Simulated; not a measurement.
# LaIn under compression and expansion

```
La In
1.0
     3.95408    0.00000    0.00000
     0.00000    3.95408    0.00000
     0.00000    0.00000    3.95408
La In
1 1
Direct
  0.50000 0.50000 0.50000
  0.00000 0.00000 0.00000
```

Structure from Materials Project entry mp-20582 (possibly hypothetical), not relaxed further.

Spin–orbit coupling is left out, though it moves levels of the heavy atoms by tenths of an eV or more.

All numbers are computed: DFT, r2SCAN, all-electron LAPW, scalar-relativistic; DFT, r2SCAN, PAW with the program's default frozen-core files, scalar-relativistic.

For LAPW: a Γ-centred 10×10×10 k mesh, Fermi–Dirac smearing of 0.08 eV, basis error target 0.25 meV/atom, no spin polarisation. PAW takes a cutoff of 500 eV at this cell (files made with PBE, cores remade for this functional). The runs share mesh, smearing and spin set-up. Plane-wave (PAW) pressures include the program's estimate of the Pulay term.

The cell above is scaled evenly, with fractional coordinates and shape held.

```csv
V/V(cell),V (Å³/atom),"P, LAPW (GPa)","P, PAW (GPa)","free energy over the lowest listed, PAW (meV/atom)"
0.9405,29.071,3.80,3.76,21.6
0.9700,29.983,?,?,?
1.0000,30.910,0.22,0.19,0.0
1.0300,31.838,-1.22,-1.24,3.2
1.0600,32.765,-2.45,-2.47,14.0
```

(1) Fill in the row V/V(cell) = 0.9700.

(2) What do Birch–Murnaghan fits to the pressures give?

## Answers

(1) P, LAPW (GPa) = 1.89, P, PAW (GPa) = 1.86, free energy over the lowest listed, PAW (meV/atom) = 5.8.

(2) LAPW: V0 = 31.04 Å³/atom, B0 = 51 GPa, B0′ = 4.1; PAW: V0 = 31.02 Å³/atom, B0 = 51 GPa, B0′ = 4.1.

Timing: 10 timed runs behind this (inputs of 2 atoms) took 7.8 to 33 s of wall time each (median 18 s), on one thread of Intel Xeon Platinum 8488C (Sapphire Rapids). Launch command: `dft run input.yaml --threads 1 --pin off --max-ram 2048MiB --backend cpu --events-out ev --progress --plain --runs-dir out`. The hosts were shared with other jobs. The program was a development build.
